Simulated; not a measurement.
MgS (zinc blende, F-43m) at seven volumes, r²SCAN in a plane-wave PAW code, scaled uniformly. One row is withheld.

```json
[
 {"V (Å³/atom)": "20.647", "P (GPa)": "6.83", "gap on the k-mesh (eV)": "4.35"},
 {"V (Å³/atom)": "21.328", "P (GPa)": "4.20", "gap on the k-mesh (eV)": "4.37"},
 {"V (Å³/atom)": "22.009", "P (GPa)": "1.94", "gap on the k-mesh (eV)": "4.31"},
 {"V (Å³/atom)": "22.689", "P (GPa)": "0.00", "gap on the k-mesh (eV)": "4.14"},
 {"V (Å³/atom)": "23.370", "P (GPa)": "-1.67", "gap on the k-mesh (eV)": "3.99"},
 {"V (Å³/atom)": "24.051", "P (GPa)": "?", "gap on the k-mesh (eV)": "?"},
 {"V (Å³/atom)": "24.731", "P (GPa)": "-4.34", "gap on the k-mesh (eV)": "3.70"}
]
```

Q: Fit the shown pressures and predict the withheld one.

A: P = (3/2)B₀(x^(7/2) − x^(5/2))[1 + (3/4)(B′ − 4)(x − 1)] with x = (V₀/V)^(2/3). Least squares on the six rows gives V₀ = 22.689 Å³/atom, B₀ = 59.9 GPa, B′ = 4.02. At V = 24.051, x = 0.9619 and P = -3.11 GPa. The run itself gave -3.10 GPa.

Q: Do the same for the gap.

A: A parabola in y = ln(V/V₀) gives E_g = 4.16 + (-4.0)y + (-18)y² eV; at y = 0.0583 that is 3.87 eV. The run gave 3.84 eV. The parabola smooths over a kink: the gap falls almost steadily from 22.009 Å³/atom upwards, but levels off and turns over at the two smallest volumes, as expected when another conduction-band valley becomes the lowest. Its coefficients therefore mix two branches and aren't the deformation potential of either.

The workflow started from a Materials Project entry (that database holds measured and hypothetical structures alike); the Crystallography Open Database copy checked does not list it. COD files the formula under space group No. 225, so this cell is another polymorph or a model. Whether it is the stable phase at ambient conditions was not checked. The r²SCAN relaxation kept the symmetry of its start; its stability against distortions is not shown here.

Potentials: the later of the program's two PAW sets.
